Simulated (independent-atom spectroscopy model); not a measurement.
Calculated for a thin film: kinematic factor at the mean atomic weight, Rutherford cross section in the laboratory frame with L'Ecuyer screening, area = atoms × cross section. Energy loss, isotope splitting and nuclear resonances are left out, resolution is ideal, and atoms about as light as the ion give no peak. Conditions: 2 MeV ⁴He ions, scattering angle 150°.

**Question.** Which composition gives this spectrum?

```tsv
energy (keV)	relative intensity
467	2.3
1550	46.5
1703	100.0
```

In this model the signal per atom, relative to the largest, is 0.0116 for the peak at 467, 0.465 for the peak at 1550, 1.00 for the peak at 1703.

A. NbNiB
B. NbNiB₂
C. Nb₃Ni₂₀B₆
D. Nb₂Ni₂₁B₆

**Answer.** B. Assignments: 467 B, 1550 Ni, 1703 Nb. Intensity over signal per atom gives B 2.3/0.0116 ≈ 200, Ni 46.5/0.465 ≈ 100, Nb 100.0/1.00 ≈ 100, in the ratio 2 : 1 : 1.
